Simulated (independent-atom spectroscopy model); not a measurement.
Ba₂PCl: ion backscattering

Material: Ba₂PCl, density 4.029 g/cm³ (from a cell in the Crystallography Open Database). Simulated ion backscattering from a thin film (Rutherford cross sections with L'Ecuyer screening, mean atomic weights, no energy loss or resonances); ideal resolution, and atoms about as light as the ion give no peak.

Conditions: 2.3 MeV ⁴He ions, scattering angle 150°.

| energy (keV) | assignment | relative intensity | kinematic factor | cross section (b/sr) |
| --- | --- | --- | --- | --- |
| 1416 | P | 3.5 | 0.6156 | 0.246 |
| 1506 | Cl | 4.5 | 0.6549 | 0.317 |
| 2063 | Ba | 100.0 | 0.8969 | 3.49 |
